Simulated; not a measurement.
## Ti3InN (anti-perovskite), energy over volume and axial ratio

Ti3InN (anti-perovskite)

Space group Pm-3m (No. 221); a = 4.1497 Å, b = 4.1497 Å, c = 4.1497 Å, α = 90.00°, β = 90.00°, γ = 90.00°

```tsv
atom	site	symmetry	x	y	z
Ti	3c	4/mm.m	0.0000	0.5000	0.5000
In	1a	m-3m	0.0000	0.0000	0.0000
N	1b	m-3m	0.5000	0.5000	0.5000
```

Two coordinates are scanned: the volume, and the ratio of the stretch along z (the conventional c axis) to the stretch across it. Atoms keep their fractional coordinates.

Computed with PBEsol (plane waves to 420 eV, PAW, scalar-relativistic). k mesh 11×11×11 (Γ-centred), Fermi-Dirac smearing 0.05 eV. E stands for the smeared free energy. Compression counts positive. With partly filled bands, the response to shear is sensitive to the k mesh, so small differences along c/a are uncertain. At this level Ti3InN is a metal, with about 0.94 states/eV/atom at the Fermi level. This structure of Ti3InN comes from the Materials Project and wasn't matched to a measured cell, so whether it has been observed is unchecked. Ti3InN is run without spin polarisation. Ti3InN was relaxed with its symmetry unable to fall. The zero of ΔE is the relaxed starting cell.

ΔE (meV/atom), with V/V₀ across and (c/a)/(c/a)₀ down:

| (c/a)/(c/a)₀ \ V/V₀ | 0.960 | 0.980 | 1.000 | 1.020 | 1.040 |
|---|---|---|---|---|---|
| 0.920 | 38 | 26 | 20 | 21 | 27 |
| 0.960 | 17 | 6 | 3 | 5 | 13 |
| 1.000 | 13 | 3 | 0 | 3 | 11 |
| 1.040 | 16 | 5 | 2 | 4 | 12 |
| 1.080 | 29 | 17 | 12 | 13 | 20 |

σxx (GPa), with V/V₀ across and (c/a)/(c/a)₀ down:

| (c/a)/(c/a)₀ \ V/V₀ | 0.960 | 0.980 | 1.000 | 1.020 | 1.040 |
|---|---|---|---|---|---|
| 0.920 | 4.2 | 0.7 | -2.5 | -5.4 | -8.0 |
| 0.960 | 6.4 | 2.6 | -0.7 | -3.8 | -6.5 |
| 1.000 | 7.5 | 3.5 | 0.0 | -3.2 | -6.0 |
| 1.040 | 8.8 | 4.7 | 1.0 | -2.3 | -5.3 |
| 1.080 | 11.9 | 7.6 | 3.6 | 0.1 | -3.1 |

Summary:

- Lowest place on the grid: V/V₀ = 1.000, (c/a)/(c/a)₀ = 1.000 (0 meV/atom)
- Highest place on the grid: V/V₀ = 0.960, (c/a)/(c/a)₀ = 0.920 (38 meV/atom)

The 25 points together took very roughly 8 core-minutes.

(Under strain, the slope of the energy per volume gives the stress and its curvature an elastic modulus.)
